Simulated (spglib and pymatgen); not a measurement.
# GdS: a form to analyse

```yaml
crystal:
  lattice:
    - [0.00000, 2.79560, 2.79560]
    - [2.79560, 0.00000, 2.79560]
    - [2.79560, 2.79560, 0.00000]
  atoms:
    - { symbol: Gd, position: [0.00000, 0.00000, 0.00000] }
    - { symbol: S, position: [0.50000, 0.50000, 0.50000] }
```

Problem. Determine the space group and list the independent atoms.

Solution. Cubic, point group m-3m, Pearson symbol cF8, rock salt structure; the primitive cell holds 2 atoms. Sites, in one of the equivalent choices of origin:

Space group Fm-3m (No. 225); a = 5.5912 Å, b = 5.5912 Å, c = 5.5912 Å, α = 90.00°, β = 90.00°, γ = 90.00°

```tsv
atom	site	symmetry	x	y	z
Gd	4a	m-3m	0.0000	0.0000	0.0000
S	4b	m-3m	0.5000	0.5000	0.5000
```

The structure is the DFT-relaxed one (GGA, GGA+U or r2SCAN) of Materials Project entry mp-510402. Analysis: spglib and pymatgen, 0.01 Å.
